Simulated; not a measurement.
Input:

Input:
```yaml
crystal:
  lattice:
    - [0.0, 3.1718838639, 3.1718838639]
    - [3.1718838639, 0.0, 3.1718838639]
    - [3.1718838639, 3.1718838639, 0.0]
  atoms:
    - { symbol: K, position: [0.0, 0.0, 0.0] }
kpoints:
  mp_grid: { grid: [11, 11, 11] }
basis: { xc_grid: 2 }
hamiltonian:
  xc: lda
  pseudopotentials: { kind: paw }
scf:
  occupations: { method: gaussian, width: 0.1 }
relax:
  f_tol: 0.01
  max_steps: 60
  cell: { stress_tol: 0.004 }
output: { eigenvalues: true }
```

Output (shortened):

```
Pseudopotential: K, paw, valence charge 9
Functional definition: SPW92
Crystal: 1 atoms, lattice volume = 63.824 Å³
Basis set: ecut = 420 eV, 1243 PW (Γ), exchange–correlation on 60×60×60 points (8 copies of the dense FFT grid, shifted against one another)
Bands: 9, of which v1, the nominal top of the filled ones, is band 5 counted from 1 (4 counted from 0)
Symmetry: 48 space group operations
Space group: Fm-3m (ITA 225), of the structure as read, at distance tolerance 4.0e-5 Å
k-points: 56 of 1331
SCF iter   1: F=—  HF=-1496.252712 eV  |F-HF|=—  |Δ(HF+E_count)|=         —  Δρ=3.43e-3  dr2=2.41e-3  ethr=1.77e-3  ⟨swp⟩=5.0  Hψ=3664  notcnv=0
preconditioner: auto → none
SCF iter   2: F=—  HF=-1496.252110 eV  |F-HF|=—  |Δ(HF+E_count)|=   6.02e-4  Δρ=1.87e-3  dr2=7.48e-4  ethr=2.68e-5  ⟨swp⟩=1.2  Hψ=983  notcnv=0
SCF iter   3: F=—  HF=-1496.252150 eV  |F-HF|=—  |Δ(HF+E_count)|=   3.98e-5  Δρ=3.13e-4  dr2=6.12e-5  ethr=8.31e-6  ⟨swp⟩=1.0  Hψ=489  notcnv=0
SCF iter   4: F=—  HF=-1496.252130 eV  |F-HF|=—  |Δ(HF+E_count)|=   1.96e-5  Δρ=9.05e-5  dr2=3.38e-6  ethr=6.80e-7  ⟨swp⟩=2.4  Hψ=758  notcnv=0
SCF iter   5: F=—  HF=-1496.252132 eV  |F-HF|=—  |Δ(HF+E_count)|=   1.39e-6  Δρ=3.40e-5  dr2=5.86e-7  ethr=3.76e-8  ⟨swp⟩=2.0  Hψ=748  notcnv=0
SCF iter   6: F=-1496.252131 eV  HF=-1496.252132 eV  |F-HF|=1.80e-8  |Δ(HF+E_count)|=   2.82e-7  Δρ=6.25e-6  dr2=2.01e-8  ethr=1.11e-9  ⟨swp⟩=3.5  Hψ=2026  notcnv=0
SCF 1 converged in 6 iterations: F = -1496.252131 eV  dr2 = 2.01e-8
relax step   1: F+E_penalty+E_count = -1496.25213149 eV  Δ(F+E_penalty+E_count) = +0.000e0 eV  max|allowed force component| = 0.000e0 eV/Å  Δτ_max = 0.0000 Å  P = +0.034 GPa  Ω = 63.824 Å³  (6 SCF iters, dr2 threshold 1.00e-7 eV, accepted)
Crystal: 1 atoms, lattice volume = 63.888 Å³
iter 1 solved again at ethr=1.14e-9 eV; its pass at ethr=3.10e-3 eV (dr2=1.03e-7 eV) is discarded
SCF iter   1: F=—  HF=-1496.252144 eV  |F-HF|=—  |Δ(HF+E_count)|=         —  Δρ=8.46e-6  dr2=9.19e-8  ethr=1.14e-9  ⟨swp⟩=2.0  Hψ=4048  notcnv=0
preconditioner: auto → none
SCF iter   2: F=—  HF=-1496.252143 eV  |F-HF|=—  |Δ(HF+E_count)|=   4.31e-8  Δρ=3.15e-6  dr2=7.42e-9  ethr=1.02e-9  ⟨swp⟩=2.4  Hψ=732  notcnv=0
SCF iter   3: F=-1496.252143 eV  HF=-1496.252143 eV  |F-HF|=2.15e-10  |Δ(HF+E_count)|=   2.78e-9  Δρ=1.12e-6  dr2=6.46e-10  ethr=3.26e-11  ⟨swp⟩=3.6  Hψ=1279  notcnv=0
SCF 2 converged in 3 iterations: F = -1496.252143 eV  dr2 = 6.46e-10
relax step   2: F+E_penalty+E_count = -1496.25214347 eV  Δ(F+E_penalty+E_count) = -1.198e-5 eV  max|allowed force component| = 0.000e0 eV/Å  Δτ_max = 0.0000 Å  P = +0.030 GPa  Ω = 63.888 Å³  energy of the carried Pulay correction = -7.620e-7 eV  (3 SCF iters, …
Crystal: 1 atoms, lattice volume = 64.303 Å³
iter 1 solved again at ethr=2.40e-8 eV; its pass at ethr=3.10e-3 eV (dr2=2.16e-6 eV) is discarded
SCF iter   1: F=—  HF=-1496.252178 eV  |F-HF|=—  |Δ(HF+E_count)|=         —  Δρ=4.22e-5  dr2=1.85e-6  ethr=2.40e-8  ⟨swp⟩=2.0  Hψ=4062  notcnv=0
preconditioner: auto → none
SCF iter   2: F=—  HF=-1496.252177 eV  |F-HF|=—  |Δ(HF+E_count)|=   7.49e-7  Δρ=2.34e-5  dr2=3.09e-7  ethr=2.06e-8  ⟨swp⟩=2.0  Hψ=707  notcnv=0
SCF iter   3: F=—  HF=-1496.252177 eV  |F-HF|=—  |Δ(HF+E_count)|=   1.22e-7  Δρ=2.58e-6  dr2=6.79e-9  ethr=3.43e-9  ⟨swp⟩=1.0  Hψ=504  notcnv=0
SCF iter   4: F=-1496.252177 eV  HF=-1496.252177 eV  |F-HF|=2.73e-12  |Δ(HF+E_count)|=   2.22e-9  Δρ=5.78e-7  dr2=5.36e-11  ethr=2.44e-11  ⟨swp⟩=4.0  Hψ=1426  notcnv=0
SCF 3 converged in 4 iterations: F = -1496.252177 eV  dr2 = 5.36e-11
relax step   3: F+E_penalty+E_count = -1496.25217719 eV  Δ(F+E_penalty+E_count) = -3.372e-5 eV  max|allowed force component| = 0.000e0 eV/Å  Δτ_max = 0.0000 Å  P = +0.000 GPa  Ω = 64.303 Å³  energy of the carried Pulay correction = -5.701e-6 eV  (4 SCF iters, …
Crystal: 1 atoms, lattice volume = 64.303 Å³
Basis set: ecut = 420 eV, 1243 PW (Γ), exchange–correlation on 64×64×64 points (8 copies of the dense FFT grid, shifted against one another)
iter 1 solved again at ethr=1.34e-7 eV; its pass at ethr=3.10e-3 eV (dr2=1.21e-5 eV) is discarded
SCF iter   1: F=—  HF=-1496.252182 eV  |F-HF|=—  |Δ(HF+E_count)|=         —  Δρ=5.70e-6  dr2=1.99e-9  ethr=1.34e-7  ⟨swp⟩=3.5  Hψ=5270  notcnv=0
preconditioner: auto → none
SCF iter   2: F=—  HF=-1496.252183 eV  |F-HF|=—  |Δ(HF+E_count)|=   4.14e-7  Δρ=2.54e-6  dr2=3.39e-10  ethr=2.21e-11  ⟨swp⟩=2.5  Hψ=777  notcnv=0
SCF iter   3: F=—  HF=-1496.252183 eV  |F-HF|=—  |Δ(HF+E_count)|=   5.04e-9  Δρ=3.57e-7  dr2=2.10e-11  ethr=3.77e-12  ⟨swp⟩=2.3  Hψ=617  notcnv=0
SCF iter   4: F=—  HF=-1496.252183 eV  |F-HF|=—  |Δ(HF+E_count)|=  4.05e-11  Δρ=1.44e-7  dr2=2.28e-12  ethr=2.34e-13 (applied; sched 1.00e-12)  ⟨swp⟩=2.2  Hψ=736  notcnv=0
SCF iter   5: F=-1496.252183 eV  HF=-1496.252183 eV  |F-HF|=4.55e-13  |Δ(HF+E_count)|=  1.14e-11  Δρ=1.46e-8  dr2=3.56e-14  ethr=1.00e-12  ⟨swp⟩=2.9  Hψ=1855  notcnv=0
SCF 4 converged in 5 iterations: F = -1496.252183 eV  dr2 = 3.56e-14
relax step   4: F+E_penalty+E_count = -1496.25218279 eV  Δ(F+E_penalty+E_count) = -5.595e-6 eV  max|allowed force component| = 0.000e0 eV/Å  Δτ_max = 0.0000 Å  P = +0.000 GPa  Ω = 64.303 Å³  stress off target by 4.83e-4 GPa  SCF on the basis re-selected at …
basis re-selected at this cell: Δ(F+E_penalty+E_count) = -5.595e-6 eV, ΔP = +0.000 GPa vs the last step
SCF converged after 5 iterations
Stability not checked: this state was not tested for a lower state beside it, because too few of the mixer's solves of this state at the end of the SCF gave a …
Free energy (F): -1496.252183 eV
Harris-Foulkes:  -1496.252183 eV  (|F-HF|=4.55e-13)
Internal energy: -1496.247959 eV  (E = F + TS)
E sigma→0 (E₀):  -1496.250071 eV
Entropy (-TS):   -0.004224 eV (-4.224 meV/atom)
Fermi energy:    2.161392 eV
--- Per-component energies (eV) ---
  E_band       = -137.991323
  E_kinetic    = 251.925409
  E_local      = -725.608780  (includes V_loc(G=0)·N_el)
  E_nonlocal   = 15.796161
  E_hartree    = 256.017769
  E_xc         = -131.454376
  E_vxc        = -161.540455  (∫ρ·V_xc dr)
  E_paw        = -742.742832  (= ΣΔE_a)
  E_vpaw       = -30.599189  (= ΣTr[D̂ρ^β])
  E_aug_tail   = -0.000003  (compensation charges beyond the density's cutoff)
  E_ewald      = -420.438807
  E_core_change = 0.257500  (= ΣΔE_core)
  E_smearing   = -0.004224  (= −TS)
  E_closure    =  0.000000  (closes the sum)
  Σ components = -1496.252183   (vs F -1496.252183, Δ=0.00e0)
  [band-id]    e_kinetic+e_local+e_nonlocal+2·e_hartree+e_vxc+e_vpaw+e_augmentation_tail = -137.991319   (vs E_band -137.991323, Δ=3.76e-6)
--- Forces (eV/Å), atoms counted from 1 ---
  atom   1  K      0.00000000     0.00000000     0.00000000
  max |Σ_I F_I| component: 0.0 eV/Å
--- Stress (GPa, compression-positive) ---
        0.000483       0.000000       0.000000
        0.000000       0.000483       0.000000
        0.000000       0.000000       0.000483
  P = ⅓ Tr σ = 0.0005 GPa (0.005 kbar)
--- Band table (eV; the first three rows and the last of 56) ---
  k-point 0: bands = ["-29.6508", "-13.2803", "-13.2803", "-13.2803", "-0.2261", "6.3449", "6.3449", "6.3449", "7.6510"]
  k-point 1: bands = ["-29.6502", "-13.2893", "-13.2815", "-13.2815", "-0.1168", "6.0857", "6.3892", "6.3892", "7.5653"]
  k-point 2: bands = ["-29.6486", "-13.3133", "-13.2847", "-13.2847", "0.2036", "5.4797", "6.4562", "6.4562", "7.4596"]
  k-point 55: bands = ["-29.6409", "-13.3561", "-13.3501", "-13.3191", "3.4663", "3.9215", "3.9607", "5.5432", "8.0176"]
--- Relaxed structure (3 steps of the walk, 3 accepted, 1 SCFs on fresh bases) ---
  F+E_penalty+E_count = -1496.25218279 eV   max|allowed force component| = 0.000e0 eV/Å   (the final SCF, on the basis selected at the relaxed cell)
  cell:  # Å, volume = 64.3030 Å³
    - [0.0, 3.1798036789281343, 3.1798036789281343]
    - [3.1798036789281343, 0.0, 3.1798036789281343]
    - [3.1798036789281343, 3.1798036789281343, 0.0]
  atoms:
    - { symbol: K, position: [0.0, 0.0, 0.0] }
```

Cost: around 7 core-seconds (rough) on shared cores.

The first step of the workflow began from a Materials Project structure, measured or hypothetical; the Crystallography Open Database copy checked does not list it. It is not the phase usual at ambient conditions (space group No. 229). The LDA relaxation kept the symmetry of its start; whether a distortion lowers the energy is not shown.

Potentials: the later of the program's two PAW sets.

The program is a plane-wave DFT code.
